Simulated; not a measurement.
Be (diamond, Fd-3m) at seven volumes, PBEsol in a plane-wave PAW code, scaled uniformly. One row is withheld.

```
V (Å³/atom)  P (GPa)
-----------  -------
13.183          5.00
13.617          3.11
14.052          1.45
14.486          0.00
14.921         -1.28
15.355         -2.40
15.790             ?
```

Task: Fit the shown pressures and predict the withheld one.

Result: P = (3/2)B₀(x^(7/2) − x^(5/2))[1 + (3/4)(B′ − 4)(x − 1)] with x = (V₀/V)^(2/3). Least squares on the six rows gives V₀ = 14.485 Å³/atom, B₀ = 45.4 GPa, B′ = 3.34. At V = 15.790, x = 0.9441 and P = -3.39 GPa. The run itself gave -3.39 GPa.

The start of the workflow was typed in or built on a structure type; neither database checked (COD, Materials Project) lists it. It is not the phase usual at ambient conditions (space group No. 194). Symmetry was held in the PBEsol relaxation. At this level the phase is mechanically unstable.

Potentials: the earlier of the program's two PAW sets. The files were generated under PBE; for other functionals the program regenerates the frozen cores, and for LDA and PBEsol the local potential too.
